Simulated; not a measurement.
An ordered 4-atom cell of Ba2SeS on the rocksalt lattice (P4/mmm), relaxed with r2SCAN, was run under altered settings. All numbers are computed, without spin polarisation but where a row says otherwise.

```
CELL_PARAMETERS angstrom
4.62449 0.00000 0.00000
0.00000 4.62449 0.00000
0.00000 0.00000 6.54121
ATOMIC_POSITIONS crystal
S 0.00000 0.00000 0.00000
Ba 0.00000 0.00000 0.50000
Se 0.50000 0.50000 0.50000
Ba 0.50000 0.50000 0.00000
```

The base run's other keys:
```yaml
kpoints:
  mp_grid: { grid: [4, 4, 4] }
hamiltonian:
  xc: pbesol
scf:
  occupations: { method: fixed }
  n_extra_bands: 5
```

It takes 7 iterations with 2725 plane waves at 420 eV and 18 k points, and leaves a mean stress of -1.71 GPa. The gap over this mesh is 1.991 eV. It ran on 4 threads of Arm Neoverse N1, on a shared host.

Outcomes, with energy and stress as changes against the base:
```tsv
setting	outcome	ΔF (meV/atom)	Δ mean stress (GPa)	gap on the mesh (eV)	iterations	wall time
scf.occupations: methfessel_paxton 0.2	converged	0.0	0.00	1.991	7	2.3 s
kpoints.mp_grid.grid: [3, 3, 3]	converged	+7.7	+0.09	1.982	7	1.1 s
kpoints.mp_grid.grid: [8, 8, 1]	converged	+473	+3.89	1.816	7	2.1 s
scf.occupations: cold 0.001	converged	0.0	0.00	1.991	7	2.4 s
hamiltonian.dispersion: d3bj	converged	-304	-1.48	1.991	7	2.4 s
hamiltonian.xc: lda	converged	–	-1.25	1.928	7	2.2 s
scf.mixing.ndim: 1	converged	0.0	0.00	1.991	18	3.3 s
basis.ecutwfc: 200	converged, warned	+1029	+0.22	2.004	7	1 s
scf.occupations: methfessel_paxton 0.05	converged	0.0	0.00	1.991	7	2.3 s
scf.occupations: fermi_dirac 0.05	converged	0.0	0.00	1.991	7	2.3 s
hamiltonian.dispersion: d4	converged	-141	-0.68	1.991	7	2.3 s
scf.occupations: cold 0.2	converged	0.0	0.00	1.991	7	2.3 s
basis.xc_grid: 3	converged	0.0	0.00	1.991	7	2.4 s
hamiltonian.xc: b3pw	refused	–	–	–	–	0.03 s
```
A dash marks a value that wasn't obtained or can't be compared. Stress is positive in compression. The base took 2.9 s.

- kpoints.mp_grid.grid: [8, 8, 1]. The free energy moves by +473 meV an atom, the mean stress by +3.89 GPa (single components by up to 13.8) and the gap on the mesh by -0.175 eV (to 1.816). The mesh is too coarse.
- hamiltonian.dispersion: d3bj. The free energy moves by -304 meV an atom, the mean stress by -1.48 GPa and the gap on the mesh by 0.000 eV (to 1.991). A pairwise correction adds to energy, forces and stress and leaves the bands alone.
- basis.ecutwfc: 200. 903 plane waves in place of 2725. The free energy moves by +1029 meV an atom, the mean stress by +0.22 GPa and the gap on the mesh by +0.013 eV (to 2.004). The basis is too small: these are errors of the cutoff. Warned: cutoff below recommended.
- hamiltonian.dispersion: d4. The free energy moves by -141 meV an atom, the mean stress by -0.68 GPa and the gap on the mesh by 0.000 eV (to 1.991). A pairwise correction adds to energy, forces and stress and leaves the bands alone.
- hamiltonian.xc: b3pw. It is rejected at once. Error: YAML parse error: line 14 column 7: hamiltonian.xc: unknown variant `b3pw`, expected one of […]

Within 1 meV an atom, 0.1 GPa and 0.005 eV of the base stay: scf.occupations: methfessel_paxton 0.2; scf.occupations: cold 0.001; scf.mixing.ndim: 1; scf.occupations: methfessel_paxton 0.05; scf.occupations: fermi_dirac 0.05; scf.occupations: cold 0.2; basis.xc_grid: 3.

Spin-orbit coupling is left out.
